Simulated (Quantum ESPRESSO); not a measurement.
Field gradients of Cs2KYF6 from the PAW reconstruction of the field gradient on a scalar-relativistic PBE ground state (a modified build of Quantum ESPRESSO, JTH datasets). The input of pw.x:

```
&CONTROL
  calculation = 'scf'
  prefix = 'x'
  pseudo_dir = './pseudo'
  outdir = './out'
  tprnfor = .true.
/
&SYSTEM
  ibrav = 0
  nat = 10
  ntyp = 4
  ecutwfc = 45
  ecutrho = 180
  occupations = 'fixed'
  nbnd = 44
/
&ELECTRONS
  conv_thr = 1e-11
/
ATOMIC_SPECIES
K 39.098 K.GGA_PBE-JTH.UPF
Cs 132.905 Cs.GGA_PBE-JTH.UPF
Y 88.906 Y.GGA_PBE-JTH.UPF
F 18.998 F.GGA_PBE-JTH.UPF
CELL_PARAMETERS angstrom
    0.000000000000     4.858741350000     4.714422300000
    4.858741350000     0.000000000000     4.714422300000
    4.858741350000     4.858741350000     0.000000000000
ATOMIC_POSITIONS crystal
K      0.500000000000     0.500000000000     0.500000000000
Cs     0.750000000000     0.750000000000     0.750000000000
Cs     0.250000000000     0.250000000000     0.250000000000
Y      0.000000000000     0.000000000000    -0.000000000000
F      0.774364714600     0.225635285400     0.225635285400
F      0.225635285400     0.774364714600     0.774364714600
F      0.225635285400     0.774364714600     0.225635285400
F      0.774364714600     0.225635285400     0.774364714600
F      0.230035277000     0.230035277000     0.769964723000
F      0.769964723000     0.769964723000     0.230035277000
K_POINTS automatic
4 4 4 0 0 0
```
The cell was made here from a computed Materials Project entry: strained by -2 % along the cube axis and by +1 % across it, atoms relaxed (PBE without dispersion, pw.x of Quantum ESPRESSO, symmetry kept). The parent is Cs2KYF6 in Fm-3m; whether this form has been observed was not checked. Stability against distortions was not tested. The run has no spin polarisation.

Vzz is the sum of three terms, each taken along its main axis: the smooth valence density, the ions (nucleus and frozen core) with the augmentation charges of all other spheres, and the all-electron minus smooth density in the atom's own sphere. The split hangs on the datasets.  Cores are frozen. Against all-electron runs on small test molecules, this scheme's |Vzz| missed by +10 % on K, −6 to +4 % (−29 % in KF) on F. Y had no test against all-electron runs.

```tsv
site	smooth valence density	ions and other spheres	own sphere	Vzz (a.u.)
K (atom 1)	-0.043	0.033	[?]	[?]
Y (atom 4)	-0.014	0.013	[?]	[?]
F1 (atoms 5, 6, 7, 8)	-0.374	0.397	[?]	[?]
F2 (atoms 9, 10)	-0.413	0.430	[?]	[?]
```

### Question
What belongs in the gaps?

### Answer

- K (atom 1), own sphere: -0.128
- K (atom 1), Vzz (a.u.): -0.137
- Y (atom 4), own sphere: -0.163
- Y (atom 4), Vzz (a.u.): -0.164
- F1 (atoms 5, 6, 7, 8), own sphere: 0.044
- F1 (atoms 5, 6, 7, 8), Vzz (a.u.): 0.066
- F2 (atoms 9, 10), own sphere: 0.004
- F2 (atoms 9, 10), Vzz (a.u.): 0.022
